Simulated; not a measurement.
Consider the following.

Relaxed HfS2 (CdI2 type):

```yaml
crystal:
  lattice:
    - [3.54747, 0.00000, 0.00000]
    - [-1.77374, 3.07220, 0.00000]
    - [0.00000, 0.00000, 5.57681]
  atoms:
    - { symbol: Hf, position: [0.00000, 0.00000, 0.00000] }
    - { symbol: S, position: [0.33333, 0.66667, 0.26190] }
    - { symbol: S, position: [0.66667, 0.33333, 0.73810] }
```

In this cell atom 3 (S, nearest neighbour Hf at 2.516 Å; its periodic images, 3.5 Å or more away, move with it) is moved by u·(1.000, 0.000, 0.000) + v·(0.000, 0.000, 1.000); the rest is frozen.

Computed with PBEsol-D3(BJ) (plane waves to 420 eV, PAW, scalar-relativistic). k mesh 9×9×5 (Γ-centred), Fermi-Dirac smearing 0.05 eV. Energies are smeared free energies. Points where atoms come too close for the PAW data are left out (x in tables, blank in figures). As the smearing reaches across the gap at some points, energies and forces of such displacements shift with the k mesh and the smearing. HfS2 is run without spin polarisation. HfS2 was relaxed with its symmetry unable to fall. Spin-orbit coupling is left out, though Hf is heavy. ΔE is measured from the undisplaced structure. Axes are in Å.

The scan covers u from -0.380 to 0.380 Å in 7 points and v from -0.380 to 0.380 Å in 7 points.

Task: In which direction of the plane is the atom held most weakly?

Result: Along u.

Task: What are the two principal curvatures of the energy at the centre?

Result: 5.2 and 11.1 eV/Å².

(For displaced atoms, the force is minus the slope of the energy, and its curvature is a force constant, which sets phonon frequencies.)
